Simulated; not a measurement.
Ca (fcc (Cu type)), relaxed and computed with several functionals (plane waves, PAW). Much of their spread follows the volume that each gives.

```tsv
functional	V (Å³/atom)	B₀ by P(V) fit (GPa)
LDA	37.98	19.1
PBE	42.18	?
PBEsol	40.58	17.9
PBE+D3(BJ)	40.13	18.3
```

Problem. Fit a straight line to ln B₀ against ln V and predict the withheld value.

Solution. Least squares on the 3 shown rows: ln B₀ = -0.91 × ln V + (6.260), with a scatter below 1 %. For PBE this gives 17.4. The run itself gave 17.4, within the scatter.

All cells were relaxed under the symmetry of their starts (and spin orders); stability against distortions was not tested throughout.

Potentials: the earlier of the program's two PAW sets. The files were generated under PBE; for other functionals the program regenerates the frozen cores, and for LDA and PBEsol the local potential too.

The program is a plane-wave DFT code.
